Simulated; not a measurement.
# ThP: levels with and without spin–orbit coupling

```
CELL_PARAMETERS angstrom
0.00000 2.93372 2.93372
2.93372 0.00000 2.93372
2.93372 2.93372 0.00000
ATOMIC_POSITIONS crystal
Th 0.50000 0.50000 0.50000
P 0.00000 0.00000 0.00000
```

Atoms are numbered in the order listed.

Structure from Materials Project entry mp-931 (possibly hypothetical), not relaxed further.

All numbers are computed: DFT, PBEsol, all-electron LAPW, scalar-relativistic; DFT, PBEsol, all-electron LAPW, Dirac equation with spin-orbit coupling.

Numerical set-up: a Γ-centred 11×11×11 k mesh, Fermi–Dirac smearing of 0.08 eV, basis error target 0.5 meV/atom, no spin polarisation.

Levels between -4 and 1 eV, each run counted from its own valence-band top where it has a gap, else its Fermi level. Scalar levels are listed once for both spins; with the coupling every spinor state is counted. Levels near the edges of the range can cross them.

Q: At Γ (0.000, 0.000, 0.000) the scalar-relativistic levels are -1.62 (×3), 0.17 (×3). What are they with spin–orbit coupling?

A: -1.76 (×2), -1.55 (×4), 0.04 (×4), 0.32 (×2).

Q: At K (0.375, 0.375, 0.750) the scalar-relativistic levels are -3.28, -2.44, -2.11, -0.46. What are they with spin–orbit coupling?

A: -3.41 (×2), -2.54 (×2), -1.98 (×2), -0.46 (×2).

Q: At X (0.500, 0.000, 0.500) the scalar-relativistic levels are -2.00, -1.86, -1.53 (×2). What are they with spin–orbit coupling?

A: -2.44 (×2), -2.02 (×2), -1.30 (×2), -1.29 (×2).

Of two timed runs behind this (inputs of 2 atoms), the shorter took 17 s of wall time and the longer 2.7 min, on one thread (processor not recorded). The program was a development build.
